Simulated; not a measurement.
Cl (molecular I2 type), relaxed with r²SCAN (plane waves, PAW): a = 6.542 Å, b = 4.126 Å, c = 8.282 Å, α = β = γ = 90.00°.

| Property | Value |
|---|---|
| gap (eV) | 2.63 |
| B₀ by P(V) fit (GPa) | 6.9 |

The same phase is relaxed and computed with PBE in the same code. What are the cell and these values now?

a = 7.9867 Å, b = 4.2934 Å, c = 8.3355 Å, α = β = γ = 90.00°.

* **gap (eV)**: 2.30
* **B₀ by P(V) fit (GPa)**: 1.3

Relaxed far from the usual cell of the phase: Cl, molecular I2 type with PBE. Gas or liquid at ambient conditions: Cl, molecular I2 type. Weakly bound layers, chains or molecules computed without a dispersion correction, so cells and soft constants are ill determined: Cl, molecular I2 type with r²SCAN; Cl, molecular I2 type with PBE. All cells were relaxed under the symmetry of their starts (and spin orders); stability against distortions was not tested throughout.

Potentials: the later of the program's two PAW sets.

The program is a plane-wave DFT code.
